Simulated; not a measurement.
Property card for Y$_{2}$C

Y2C:
```
CELL_PARAMETERS angstrom
      3.54337     0.00000     0.00000
     -1.77169     3.06865     0.00000
      0.00000     0.00000     6.19418
ATOMIC_POSITIONS crystal
  C  0.00000 0.00000 0.00000
  Y  0.33333 0.66667 0.21642
  Y  0.66667 0.33333 0.78358
```

Space group P-3m1 (No. 164), anti-CdI2 type; conventional cell a = b = 3.543 Å, c = 6.194 Å, α = β = 90.00°, γ = 120.00°.

Method: PBEsol in a plane-wave PAW code. Structure relaxed to zero pressure with the same functional. Other levels are named where they apply.

Cell and energy:

- Volume per atom: 22.45 Å³
- Density: 4.68 g/cm³
- Formation energy from the elements (no fitted shifts): -0.30 eV/atom

Electronic structure:

- Electronic character = metallic (no gap)
- Density of states at the Fermi level = 1.1 states/eV per atom (mean over ±0.08 eV)
- Gap with spin–orbit coupling = none (metallic)

Mechanics:

Bulk modulus (Birch–Murnaghan fit): 550 kbar
Pressure derivative B′: 4.4
Elastic constants (relaxed ions, GPa): C11 = 139, C12 = 48.3, C13 = 14.4, C14 = -1.1, C33 = 99.7, C44 = -0.5
Mechanical stability: marginal (the smallest eigenvalue of C is near zero)

Phonons:

- Highest zone-centre frequency = 49.8 meV
- Zone-centre stability = no imaginary mode at Γ

The cell is a constructed one: a structure type filled with these elements; neither database checked (COD, Materials Project) lists it. COD files the formula under space group No. 166, so this cell is another polymorph or a model. Whether it is the stable phase at ambient conditions was not checked. The cell was relaxed with PBEsol under the symmetry of its start. The run is not spin-polarised. As this level gives no gap, shear constants depend on the k-mesh and smearing (Fermi–Dirac, 0.1 eV here). As this level gives no gap, phonon frequencies hold no LO–TO term and depend on the k-mesh and smearing (Fermi–Dirac, 0.1 eV here). The references are the lowest solids computed at this level, not always the standard phases. Spin–orbit coupling is left out wherever it is not named.

Potentials: the earlier of the program's two PAW sets. The files were generated under PBE; for other functionals the program regenerates the frozen cores, and for LDA and PBEsol the local potential too.
